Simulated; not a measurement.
## GaCo₄ and its competing phases

All numbers below come from DFT PBE, scalar-relativistic, plane waves, PAW. All cells share a 420 eV cutoff and Γ-centred k meshes spaced at most about 0.3 Å⁻¹ (about 0.25 or finer for metals, 2π included). Spin is collinear.

Energies over the elements count from the elements' standard structures at the same level, with no fitted energy shifts.

These are static total energies at zero pressure. Another magnetic order may lie lower.

The competitors are the elements and 4 reference phases of this chemical system (from databases or known types: Ga3Co, GaCo, GaCo3, GaCo4), relaxed at the same level; other known phases may be missing.

The candidate was reached from: random cell.

```
Ga Co
1.0
    -2.64542    2.64542    2.64542
     2.64542   -2.64542    2.64542
     2.64542    2.64542   -2.64542
Ga Co
1 4
Direct
  0.00000 0.00000 0.00000
  0.50000 0.50000 0.50000
  0.00000 0.00000 0.50000
  0.00000 0.50000 0.00000
  0.50000 0.00000 0.00000
```

Problem. Is it stable, and against what?

Solution. Not stable. Its formation energy is 0.890 eV/atom. The lowest competing mixture at this composition is this:

```csv
phase,space group,source,share of atoms,ΔE_f (eV/atom)
Co,-,element,0.6000,-0.0005
GaCo,Pm-3m (No. 221),COD,0.4000,-0.255
```

The lowest database cell of Co (-0.0005) lies slightly below the reference, hence the non-zero entry.

The mixture lies at -0.102 eV/atom, and the candidate lies 0.99 eV/atom above it. The candidate matches no cell in the subsets of the Crystallography Open Database and the Materials Project at hand. The margin is far too high for a likely synthesis. It carries parallel moments up to 1.6 μB.
